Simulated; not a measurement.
Values for one crystal, relaxed and computed with DFT-r²SCAN with PAW potentials; other levels are named.

* **Volume per atom**: 20.49 Å³
* **Electronic character**: metallic (no gap)
* **Pressure derivative B′**: 4.5
* **Density of states at the Fermi level**: 0.34 states/eV per atom (mean over ±0.08 eV)
* **Formation energy from the elements (no fitted shifts)**: -0.77 eV/atom
* **Bulk modulus (Birch–Murnaghan fit)**: 107 GPa

**Question.** Pick the material that matches.
A. GaPt3, I4/mcm (Ga on 4b, Pt on 8h, Pt on 4a)
B. NdTl, CsCl type
C. Mg3Ir, P6_3/mmc (Mg on 4f, Mg on 2b, Ir on 2c)
D. GdRh, CsCl type

**Answer.** D, GdRh, CsCl type

Space group Pm-3m (CsCl type). The workflow started from an entry of the Crystallography Open Database (COD). Whether it is the stable phase at ambient conditions was not checked. The cell was relaxed with r²SCAN under the symmetry of its start; its stability against distortions is not shown here. The final state is ferromagnetic, the only order run, not a proven ground state. The 4f shell is in the valence, and the state reached may lie above the lowest one. Other orbital occupations within this spin state were not tried. No Hubbard U is applied. The references are the lowest solids computed at this level, not always the standard phases. Spin–orbit coupling is left out wherever it is not named.

Potentials: the later of the program's two PAW sets.
